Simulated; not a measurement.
NaCl:
```xyz
2
Lattice="3.3689 0.0000 0.0000 0.0000 3.3689 0.0000 0.0000 0.0000 3.3689" Properties=species:S:1:pos:R:3 pbc="T T T"
Na     0.0000     0.0000     0.0000
Cl     1.6845     1.6845     1.6845
```

Cartesian axes are those of the cell as given.

Question: Give the high-frequency dielectric tensor and the Born effective charge tensors of the independent atoms from DFPT, LDA (plane waves, PAW).

Answer: 
ε∞:
```
2.89  0.00  0.00
0.00  2.89  0.00
0.00  0.00  2.89
```
Z* of atom 1 (Na), rows: field, columns: displacement, in e:
```
1.17  0.00  0.00
0.00  1.17  0.00
0.00  0.00  1.17
```
Z* of atom 2 (Cl), rows: field, columns: displacement, in e:
```
-1.17   0.00   0.00
 0.00  -1.17   0.00
 0.00   0.00  -1.17
```

Space group Pm-3m (CsCl type). This is a known high-pressure phase of the composition, computed here at zero pressure and temperature. The cell was relaxed with LDA under the symmetry of its start. At this level the phase is dynamically unstable (imaginary phonons).

Potentials: the later of the program's two PAW sets.
